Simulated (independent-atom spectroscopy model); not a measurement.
## X-ray reflectivity of GaP / TiN / GaAs

Simulated: specular X-ray reflectivity by Parratt recursion with Névot-Croce roughness and Henke factors; no beam divergence or background; θ is the grazing angle of incidence, not 2θ. Photon energy 8047.8 eV; layers from the top.

```
layer  density (g/cm³)  thickness (nm)  roughness of its top (nm)
  GaP              3.8            2.62                       0.29
  TiN             5.02            4.52                       0.11
 GaAs             5.32       substrate                       0.17
```

(θ (°), log₁₀ R): (0.100, -0.01), (0.150, -0.02), (0.200, -0.03), (0.250, -0.05), (0.300, -0.14), (0.350, -0.91), (0.400, -1.33), (0.450, -1.65), (0.500, -1.94), (0.550, -2.22), (0.600, -2.51), (0.650, -2.80), (0.700, -3.10), (0.750, -3.39), (0.800, -3.63), (0.850, -3.78), (0.900, -3.83), (0.950, -3.86), (1.000, -3.88), (1.050, -3.91), (1.100, -3.96), (1.150, -4.01), (1.200, -4.05), (1.250, -4.07), (1.300, -4.08), (1.350, -4.07), (1.400, -4.06), (1.450, -4.06), (1.500, -4.06), (1.550, -4.08), (1.600, -4.11), (1.650, -4.16), (1.700, -4.22), (1.750, -4.30), (1.800, -4.39), (1.850, -4.48), (1.900, -4.58), (1.950, -4.68), (2.000, -4.77), (2.050, -4.85), (2.100, -4.94), (2.150, -5.02), (2.200, -5.11), (2.250, -5.22), (2.300, -5.35), (2.350, -5.52), (2.400, -5.73), (2.450, -6.01), (2.500, -6.38), (2.550, -6.79)

The reflectivity stays below one half from 0.35° on. Away from its ends the grid shows no minima deeper than 0.02 in log₁₀ R, and log₁₀ R is -6.8 at 2.55°.
